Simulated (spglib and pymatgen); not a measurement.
Space group Pnma (No. 62); a = 7.1345 Å, b = 10.0418 Å, c = 7.0636 Å, α = β = γ = 90.00°

| atom | site | symmetry | x | y | z |
|---|---|---|---|---|---|
| Ba | 4c | .m. | 0.0430 | 0.2500 | 0.0088 |
| Zr | 4b | -1 | 0.0000 | 0.0000 | 0.5000 |
| S | 4c | .m. | 0.0058 | 0.7500 | 0.4391 |
| S | 8d | 1 | 0.2867 | 0.0318 | 0.2866 |

Task: Do the factor-group analysis of the Γ-point phonons.

Result: Point group mmm, 20 atoms in the primitive cell, 60 modes. Γ = 7Ag + 5B1g + 7B2g + 5B3g + 8Au + 10B1u + 8B2u + 10B3u. Acoustic: B1u + B2u + B3u. IR active: 9B1u + 7B2u + 9B3u. Raman active: 7Ag + 5B1g + 7B2g + 5B3g. Silent: 8Au. (Labels as in phonopy's character tables, standard setting.)

Structure: Materials Project mp-540771, relaxed with DFT. (spglib and pymatgen; tolerance 0.01 Å.)
